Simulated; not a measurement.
A relaxation computed with an electronic-structure code, from input to last step.

```yaml
crystal:
  lattice:
    - [-2.9075128298, 2.9075128298, 5.7295396806]
    - [2.9075128298, -2.9075128298, 5.7295396806]
    - [2.9075128298, 2.9075128298, -5.7295396806]
  atoms:
    - { symbol: Zr, position: [0.5, 0.5, 0.0] }
    - { symbol: Zr, position: [0.25, 0.75, 0.5] }
    - { symbol: Tl, position: [0.0, 0.0, 0.0] }
    - { symbol: Tl, position: [0.75, 0.25, 0.5] }
    - { symbol: S, position: [0.375, 0.3824, 0.5074] }
    - { symbol: S, position: [0.6176, 0.125, 0.9926] }
    - { symbol: S, position: [0.875, 0.8676, 0.4926] }
    - { symbol: S, position: [0.1324, 0.625, 0.0074] }
basis:
  ecutwfc: 420
kpoints:
  mp_grid: { grid: [4, 4, 4] }
hamiltonian:
  xc: pbe
scf:
  occupations: { method: gaussian, width: 0.1 }
  lower_state_search: "off"
output:
  forces: true
  stress: true
  eigenvalues: true
relax:
  adjacent_minimum: "off"
  f_tol: 0.04
  max_steps: 70
  cell: { stress_tol: 0.4 }
```

```bash
dft run input.yaml --threads 1 --pin off --max-ram 2560MiB --backend cpu --events-out ev --progress --plain --runs-dir out
```

All numbers below come from DFT PBE, scalar-relativistic, plane waves, PAW.

Of 6 frames 6 are shown, positions in Å and forces in eV/Å; the SCF threshold varies from step to step. Steps run on the plane waves of an earlier cell, with a Pulay correction in the pressure. The basis is chosen afresh for the last frame, the zero of the energies, and at times for earlier ones too; energy and pressure can step there, also at an unchanged geometry. Here that happened at step 6 (-3 meV/atom, 0.1 GPa); frames between the last choice of the basis and such a step carry an error that grows, as the cell changes, to that size.

```xyz
8
Lattice="-2.9075 2.9075 5.7295 2.9075 -2.9075 5.7295 2.9075 2.9075 -5.7295" Properties=species:S:1:pos:R:3:forces:R:3 pbc="T T T" step=1 free_energy_over_end_meV_per_atom=536.78 pressure_GPa=12.42
Zr    0.0000    0.0000    5.7295    0.0000    0.0000    0.0000
Zr    2.9075    0.0000    2.8648    0.0000    0.0000    0.0000
Tl    0.0000    0.0000    0.0000    0.0000    0.0000    0.0000
Tl    0.0000    2.9075    2.8648    0.0000    0.0000    0.0000
S     1.4968    1.4538    1.4324    2.1978    0.0000    0.0000
S     1.4538    4.3182   -1.4324    0.0000   -2.1978    0.0000
S     1.4107    1.4538    7.1619   -2.1978    0.0000    0.0000
S     1.4538   -1.4107    4.2972    0.0000    2.1978    0.0000
8
Lattice="-3.0492 3.0492 5.9355 3.0492 -3.0492 5.9355 3.0492 3.0492 -5.9355" Properties=species:S:1:pos:R:3:forces:R:3 pbc="T T T" step=2 free_energy_over_end_meV_per_atom=194.46 pressure_GPa=4.52
Zr    0.0000    0.0000    5.9355    0.0000    0.0000    0.0000
Zr    3.0492    0.0000    2.9678    0.0000    0.0000    0.0000
Tl    0.0000    0.0000    0.0000    0.0000    0.0000    0.0000
Tl    0.0000    3.0492    2.9678    0.0000    0.0000    0.0000
S     1.7562    1.5246    1.4839    1.4855    0.0000    0.0000
S     1.5246    4.3423   -1.4839    0.0000   -1.4855    0.0000
S     1.2930    1.5246    7.4194   -1.4855    0.0000    0.0000
S     1.5246   -1.2930    4.4517    0.0000    1.4855    0.0000
8
Lattice="-3.1542 3.1542 5.9941 3.1542 -3.1542 5.9941 3.1542 3.1542 -5.9941" Properties=species:S:1:pos:R:3:forces:R:3 pbc="T T T" step=3 free_energy_over_end_meV_per_atom=43.47 pressure_GPa=2.34
Zr    0.0000    0.0000    5.9941    0.0000    0.0000    0.0000
Zr    3.1542    0.0000    2.9970    0.0000    0.0000    0.0000
Tl    0.0000    0.0000    0.0000    0.0000    0.0000    0.0000
Tl    0.0000    3.1542    2.9970    0.0000    0.0000    0.0000
S     2.0290    1.5771    1.4985    0.4654    0.0000    0.0000
S     1.5771    4.2794   -1.4985    0.0000   -0.4654    0.0000
S     1.1252    1.5771    7.4926   -0.4654    0.0000    0.0000
S     1.5771   -1.1252    4.4956    0.0000    0.4654    0.0000
8
Lattice="-3.2657 3.2657 5.9609 3.2657 -3.2657 5.9609 3.2657 3.2657 -5.9609" Properties=species:S:1:pos:R:3:forces:R:3 pbc="T T T" step=4 free_energy_over_end_meV_per_atom=5.90 pressure_GPa=0.59
Zr    0.0000    0.0000    5.9609    0.0000    0.0000    0.0000
Zr    3.2657    0.0000    2.9804    0.0000    0.0000    0.0000
Tl    0.0000    0.0000    0.0000    0.0000    0.0000    0.0000
Tl    0.0000    3.2657    2.9804    0.0000    0.0000    0.0000
S     2.2248    1.6329    1.4902    0.0849    0.0000    0.0000
S     1.6329    4.3066   -1.4902    0.0000   -0.0849    0.0000
S     1.0409    1.6329    7.4511   -0.0849    0.0000    0.0000
S     1.6329   -1.0409    4.4707    0.0000    0.0849    0.0000
8
Lattice="-3.3055 3.3055 5.9352 3.3055 -3.3055 5.9352 3.3055 3.3055 -5.9352" Properties=species:S:1:pos:R:3:forces:R:3 pbc="T T T" step=5 free_energy_over_end_meV_per_atom=3.32 pressure_GPa=0.07
Zr    0.0000    0.0000    5.9352    0.0000    0.0000    0.0000
Zr    3.3055    0.0000    2.9676    0.0000    0.0000    0.0000
Tl    0.0000    0.0000    0.0000    0.0000    0.0000    0.0000
Tl    0.0000    3.3055    2.9676    0.0000    0.0000    0.0000
S     2.2858    1.6527    1.4838    0.0156    0.0000    0.0000
S     1.6527    4.3252   -1.4838    0.0000   -0.0156    0.0000
S     1.0197    1.6527    7.4189   -0.0156    0.0000    0.0000
S     1.6527   -1.0197    4.4514    0.0000    0.0156    0.0000
8
Lattice="-3.3055 3.3055 5.9352 3.3055 -3.3055 5.9352 3.3055 3.3055 -5.9352" Properties=species:S:1:pos:R:3:forces:R:3 pbc="T T T" step=6 free_energy_over_end_meV_per_atom=0.00 pressure_GPa=0.22
Zr    0.0000    0.0000    5.9352    0.0000    0.0000    0.0000
Zr    3.3055    0.0000    2.9676    0.0000    0.0000    0.0000
Tl    0.0000    0.0000    0.0000    0.0000    0.0000    0.0000
Tl    0.0000    3.3055    2.9676    0.0000    0.0000    0.0000
S     2.2858    1.6527    1.4838    0.0174    0.0000    0.0000
S     1.6527    4.3252   -1.4838    0.0000   -0.0174    0.0000
S     1.0197    1.6527    7.4189   -0.0174    0.0000    0.0000
S     1.6527   -1.0197    4.4514    0.0000    0.0174    0.0000
```

The start puts this composition into another compound's structure type, which needn't suit it. The cell swells from 24.2 to 32.4 Å³ an atom, so the end can be far from any stable crystal. At the end the space group is I-42d (tolerance 0.05 Å).

The run took 88 s on 1 thread of Arm Neoverse V1, with other jobs on the host, peak memory 0.52 GiB.

The k mesh is coarse. Spin–orbit coupling is left out, which can shift energies with elements as heavy as these.